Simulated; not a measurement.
## Cold compression of InSb (wurtzite type)

```
In Sb
1.0
     4.68015    0.00000    0.00000
    -2.34007    4.05313    0.00000
     0.00000    0.00000    7.69753
In Sb
2 2
Direct
  0.33333 0.66667 0.00087
  0.66667 0.33333 0.50087
  0.33333 0.66667 0.37513
  0.66667 0.33333 0.87513
```

The cell comes from a relaxation on PAW files under the same functional, begun from a prototype that needn't be the stable phase.

Its volume is scaled, and at each volume shape and atoms are relaxed on PAW files; all methods then take that cell.

All numbers are PBE results (scalar-relativistic) from the program, with a Γ-centred 8×8×5 k mesh, Fermi–Dirac smearing of 0.05 eV, no spin polarisation. Methods: LAPW: all electrons, basis error target 1 meV/atom; PAW: frozen-core files, cutoff 420 eV; norm-conserving: pseudopotentials, cutoff 1088 eV.

Energies are extrapolated to zero smearing and count from the unscaled cell; pressure is positive in compression; gaps take the mesh and a band path. No temperature or zero-point motion is included.

Spin–orbit coupling is left out, which matters for the heavy atoms.

```
V/V0  V (Å³/atom)  P LAPW (GPa)  ΔE LAPW (eV/atom)  P PAW − LAPW (GPa)  ΔE PAW − LAPW (meV/atom)  gap (eV)  space group  shortest distance (Å)
1.00        36.50          0.02              0.000               -0.01                       0.0      0.00       P6_3mc                  2.870
0.94        34.31             ?              0.017               -0.01                      -0.1      0.00       P6_3mc                  2.812
0.88        32.12          6.38              0.077               -0.01                      -0.1         –       P6_3mc                  2.751
0.80        29.20         13.97              0.257               -0.01                      -0.2      0.60       P6_3mc                  2.666
0.72        26.28          26.3              0.615               -0.01                      -0.3      0.56       P6_3mc                  2.573
```

Q: What belongs in the row "0.94", column "P LAPW (GPa)"?

A: 2.66.

Q: Fit the Vinet equation to the LAPW pressures over the whole range, with residuals weighted by 1/(|P| + 0.03·Pmax).

A: V0 = 36.53 Å³/atom, B0 = 36.3 GPa and B0′ = 4.99, and the fit misses no point by more than 0.029 GPa. A fit over so wide a range pins B0 less well than one near rest.

Q: At the smallest volume, how far does norm-conserving lie from LAPW in pressure?

A: norm-conserving: +0.17 GPa, on a LAPW pressure of 26.3 GPa.

Q: How do the Löwdin populations by LAPW change from the unscaled cell to the last row?

A: In 5s 1.21 → 1.03, In 5p 1.84 → 2.11, Sb 5s 1.53 → 1.35, Sb 5p 3.45 → 3.59 electrons an atom. These are projections on the shells that the free atoms fill; 0.07 e a cell lies outside them at the start and 0.09 e at the end.

Timing: 11 timed runs behind this (inputs of 4 atoms) needed 9.1 to 88 s of wall time each (median 26 s), on one thread of Intel Xeon 6975P-C (Granite Rapids). Launch command: `dft run input.yaml --threads 1 --pin off --max-ram 3072MiB --backend cpu --events-out ev --progress --plain --runs-dir out`. The hosts were shared, and the program was a development build.
